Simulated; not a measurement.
Consider a crystal of LiAlH₄ in space group Aea2 (No. 41), with Li on 8b; Al on 8b; H on 8b, 8b, 8b and 8b. The guess for LiAlH₄ was made by a generator: 4-connected net, bridging atoms on its edges, bridges bent.

The calculation used DFT PBE, scalar-relativistic, plane waves, PAW. Cutoff 420 eV, Γ-centred mesh, Gaussian smearing, no spin polarisation.

Energies over the elements count from the elements' standard structures at the same level (H₂ as a molecule), with no fitted energy shifts.

Question: Which cell and coordinates does it relax to?

Answer:

Space group Aea2 (No. 41). a = 11.338 Å, b = 7.403 Å, c = 8.460 Å, α = 90.00°, β = 90.00°, γ = 90.00°
```json
{"atom": "Li", "site": "8b", "symmetry": "1", "x": "0.3520", "y": "0.1361", "z": "0.0549"}
{"atom": "Al", "site": "8b", "symmetry": "1", "x": "0.4025", "y": "0.7288", "z": "0.9334"}
{"atom": "H", "site": "8b", "symmetry": "1", "x": "0.3780", "y": "0.4452", "z": "0.4200"}
{"atom": "H", "site": "8b", "symmetry": "1", "x": "0.3842", "y": "0.6297", "z": "0.7644"}
{"atom": "H", "site": "8b", "symmetry": "1", "x": "0.1909", "y": "0.1477", "z": "0.0611"}
{"atom": "H", "site": "8b", "symmetry": "1", "x": "0.4624", "y": "0.3057", "z": "0.9920"}
```

Around Li lie 4 H at 1.81–1.85 Å; around Al lie 4 H at 1.62–1.63 Å; H on its first site is surrounded by 1 Al at 1.63 Å and 1 Li at 1.84 Å; H on its second site is surrounded by 1 Al at 1.62 Å and 1 Li at 1.81 Å; 2 more sites not described. Another local minimum with the same sites may exist.

Question: And its energy and gap?

Answer: The energy over the elements is −0.126 eV/atom and the gap on the 2×4×4 mesh of the 24-atom cell is 5.17 eV.

The last run used Gaussian smearing of 0.02 eV. Kohn–Sham gaps at this level usually fall short of measured ones. With hydrogen, zero-point motion can shift formation energies by some tens of meV/atom. A later test with randomly moved atoms came back to the same energy, though modes that don't fit the test's cell weren't probed. Another cell of LiAlH4 relaxed alike, in Cmcm, lies 14 meV/atom lower, so this cell isn't the stable form at this level.

Wall time of the runs, where recorded: PBE single point (24 atoms), 11 s; PBE cell relaxation (3 runs, 12 to 24 atoms), 23 s to 3.6 min each. They ran on one thread of Arm Neoverse V1 or Arm Neoverse V2. Launch command: `dft run input.yaml --threads 1 --pin off --max-ram 2560MiB --backend cpu --events-out ev --progress --plain --runs-dir out`. Each time covers all that its run computed. The hosts were shared with other jobs. The program was a development build.
